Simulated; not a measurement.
Starting cell, TiO$_{2}$ (rutile):

```yaml
crystal:
  lattice:
    - [4.64343, 0.00000, 0.00000]
    - [0.00000, 4.64343, 0.00000]
    - [0.00000, 0.00000, 2.96381]
  atoms:
    - { symbol: Ti, position: [0.00000, 0.00000, 0.00000] }
    - { symbol: Ti, position: [0.50000, 0.50000, 0.50000] }
    - { symbol: O, position: [0.30513, 0.30513, 0.00000] }
    - { symbol: O, position: [0.80513, 0.19487, 0.50000] }
    - { symbol: O, position: [0.19487, 0.80513, 0.50000] }
    - { symbol: O, position: [0.69487, 0.69487, 0.00000] }
```

The atoms are displaced by Q × the pattern below (from a DFPT mode at Γ, largest move 1; Q in Å), at fixed cell. It is one choice among 2 degenerate patterns.

| atom | x | y | z |
|---|---|---|---|
| Ti1 | -0.331 | -0.665 | 0.000 |
| Ti2 | 0.331 | -0.665 | 0.000 |
| O3 | 0.100 | 0.995 | 0.000 |
| O4 | -0.100 | 0.995 | 0.000 |
| O5 | -0.100 | 0.995 | 0.000 |
| O6 | 0.100 | 0.995 | 0.000 |

The numbers are results of PBE (plane waves to 420 eV, PAW, scalar-relativistic), not measurements. k mesh 7×7×11 (Γ-centred), fixed occupations. TiO2 is run without spin polarisation. TiO2 was relaxed with its symmetry unable to fall. ΔE is measured from the undisplaced structure.

```csv
Q (Å),ΔE (meV/cell)
-0.066,1.9
-0.044,-0.9
-0.022,-0.5
0.000,0.0
0.022,-0.5
0.044,-0.9
0.066,1.9
```

Problem. Which DFPT wavenumber at Γ belongs to this mode?
A. 38i cm⁻¹
B. 74i cm⁻¹
C. 107i cm⁻¹

Solution. B, 74i cm⁻¹. The curvature of the scan gives 74i cm⁻¹

(For displaced atoms, the force is minus the slope of the energy, and its curvature is a force constant, which sets phonon frequencies.)
